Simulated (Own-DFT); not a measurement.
# Shaking the atoms of twinned zincblende GaAs, 48 atoms (As24Ga24)

All numbers below are calculated, not measured. The program, named Own-DFT, is a retired in-house plane-wave density functional code that no person has reviewed. Each row is one single-point run on a periodic cell that was not relaxed, without spin or spin-orbit coupling.

Settings of every run: PBE; PseudoDojo norm-conserving scalar-relativistic files; cutoff 42 hartree; 4 x 4 x 2 k mesh centred on Gamma; Fermi-Dirac smearing of 0.1 eV.

Known limits: forces on such cells moved up to 12 meV/angstrom on a denser k mesh; stress not checked against mesh or cutoff.

Cell vectors in Å: (5.653, -5.653, 0.000); (0.000, 5.653, -5.653); (11.307, 11.307, 11.307). In each run every atom was moved at random and independently from its ideal site; u is the rms move along one axis. E is the free energy for each atom above the fitted value at u = 0, and F the rms of the force components.

| run | u (Å) | E (meV/atom) | F (eV/Å) | largest force (eV/Å) | P (GPa) |
|---|---|---|---|---|---|
| 1 | 0.0272 | 10.9 | 0.351 | 1.05 | 3.54 |
| 2 | 0.0283 | 12.4 | 0.366 | 1.22 | 3.58 |
| 3 | 0.0301 | ? | ? | ? | ? |
| 4 | 0.0570 | 40.3 | 0.649 | 2.76 | 3.90 |
| 5 | 0.0571 | 47.1 | 0.704 | 2.28 | 4.00 |
| 6 | 0.0602 | 58.6 | 0.788 | 2.73 | 4.18 |
| 7 | 0.0924 | 127.4 | 1.233 | 5.14 | 4.94 |
| 8 | 0.1086 | 183.4 | 1.586 | 6.54 | 5.78 |

## Worked fit

For small independent moves the energy grows as E = (3/2) K u², with K the mean stiffness felt by one atom. The runs with u up to 0.11 Å give K = 9.9 ± 0.5 eV/Å², with residuals divided by u² + 0.0006 Å², since the noise grows with the moves. The scatter is 3.5 meV/atom at u = 0.05 Å. The forces follow F = G u with G = 13.0 eV/Å²; no force at u = 0 is resolved. G exceeds K because the moves of its neighbours add to the force on an atom, and stiffness differs between atoms. The pressure follows P = 3.37 + 197 u² GPa: at fixed volume, shortened bonds push harder than stretched ones pull.

## Withheld run

Question: what energy and rms force should run 3 give?

The fit gives 13 ± 2 meV/atom and about 0.39 eV/Å. The calculation gave 13.8 meV/atom and 0.392 eV/Å.
